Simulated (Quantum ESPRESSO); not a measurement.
Cs$_{2}$NaLaBr$_{6}$, space group Fm-3m (No. 225):

```yaml
crystal:
  lattice:
    - [0.00000, 5.87137, 5.87137]
    - [5.87137, 0.00000, 5.87137]
    - [5.87137, 5.87137, 0.00000]
  atoms:
    - { symbol: Cs, position: [0.75000, 0.75000, 0.75000] }
    - { symbol: Cs, position: [0.25000, 0.25000, 0.25000] }
    - { symbol: Na, position: [0.00000, 0.00000, 0.00000] }
    - { symbol: La, position: [0.50000, 0.50000, 0.50000] }
    - { symbol: Br, position: [0.25035, 0.74965, 0.74965] }
    - { symbol: Br, position: [0.74965, 0.25035, 0.25035] }
    - { symbol: Br, position: [0.74965, 0.25035, 0.74965] }
    - { symbol: Br, position: [0.25035, 0.74965, 0.25035] }
    - { symbol: Br, position: [0.74965, 0.74965, 0.25035] }
    - { symbol: Br, position: [0.25035, 0.25035, 0.74965] }
```
The cell comes from the Materials Project (a computed structure). It is Cs2NaLaBr6 in Fm-3m; whether this form has been observed was not checked. Stability against distortions was not tested. The run has no spin polarisation.

```
site  Wyckoff letter  site symmetry
----  --------------  -------------
Cs                 c           -43m
Na                 a           m-3m
La                 b           m-3m
Br                 e            4mm
```

Cores are frozen. Against all-electron runs on small test molecules, this scheme's |Vzz| missed by −5 % on Br.

### Question
Where does symmetry force the field gradient to vanish or to be axial, and what does PBE PAW (JTH datasets; density from pw.x of a modified build of Quantum ESPRESSO, gradients reconstructed from it by a script) give?

### Answer
```
site                                by symmetry  Vzz (a.u.)   η_Q
----  -----------------------------------------  ----------  ----
Cs                        vanishes (cubic site)           0     –
Na                        vanishes (cubic site)           0     –
La                        vanishes (cubic site)           0     –
Br    axial, η = 0 (an axis of order 3 or more)       0.606  0.00
```
